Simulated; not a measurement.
HfCl₄ in space group P2/c (No. 13; Hf on 2f, Cl on 4g, Cl on 4g) at seven volumes, DFT-LDA with PAW potentials, shape and atoms relaxed at each. One row is withheld.

| V (Å³/atom) | P (GPa) | gap on the k-mesh (eV) |
|---|---|---|
| 22.703 | ? | ? |
| 23.451 | 1.21 | 3.49 |
| 24.200 | 0.52 | 3.59 |
| 24.948 | 0.00 | 3.68 |
| 25.697 | -0.37 | 3.77 |
| 26.445 | -0.61 | 3.83 |
| 27.193 | -0.78 | 3.90 |

**Question.** Fit the shown pressures and predict the withheld one.

**Answer.** P = (3/2)B₀(x^(7/2) − x^(5/2))[1 + (3/4)(B′ − 4)(x − 1)] with x = (V₀/V)^(2/3). Least squares on the six rows gives V₀ = 24.953 Å³/atom, B₀ = 14.4 GPa, B′ = 10.13. At V = 22.703, x = 1.0650 and P = 2.14 GPa. The run itself gave 2.13 GPa.

**Question.** Do the same for the gap.

**Answer.** A parabola in y = ln(V/V₀) gives E_g = 3.68 + (2.9)y + (-4)y² eV; at y = -0.0945 that is 3.38 eV. The run gave 3.37 eV.

The workflow started from a Materials Project entry (that database holds measured and hypothetical structures alike); the Crystallography Open Database files this formula in space group No. 13, but the cells were not matched. Its standing as an ambient phase is unchecked. The LDA relaxation kept the symmetry of its start; phonons on a q-mesh show no instability. No spin polarisation was allowed. A crystal of weakly bound chains computed without a dispersion correction: the cell and the soft elastic constants depend strongly on that. Scalar-relativistic: spin–orbit coupling is off unless named, which matters more the heavier the elements.

Potentials: the later of the program's two PAW sets.
